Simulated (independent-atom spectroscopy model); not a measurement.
# Angle-resolved photoemission from 0.79 nm GaN on SiO₂

Simulated: angle-resolved photoelectron peak ratio of a uniform film on a substrate, with effective attenuation lengths from TPP-2M inelastic mean free paths (nominal band gaps) corrected for elastic scattering by the single-scattering albedo, Dirac-Hartree-Slater cross sections, magic-angle geometry in the dipole approximation. Angles are from the surface normal. Film GaN (5.65 g/cm³) on SiO₂ (2.2 g/cm³), photon energy 1486.7 eV, peaks Ga 2p3/2 (film) and O 1s (substrate).

Attenuation lengths: 0.737 nm for the film peak in the film, 1.56 nm for the substrate peak in the film and 2.59 nm in the substrate.

The ratio is R = R∞·[1 − exp(−d/(L_f cos θ))]/exp(−d/(L_s cos θ)), with L_f and L_s the first two lengths and R∞ = 1.914 the ratio of the bulk signals, which holds the third.

```
emission angle (°)  film/substrate ratio
                 0                  2.09
                10                  2.12
                20                  2.23
                30                  2.44
                40                  2.79
                45                  3.06
                50                  3.41
                55                  3.91
```
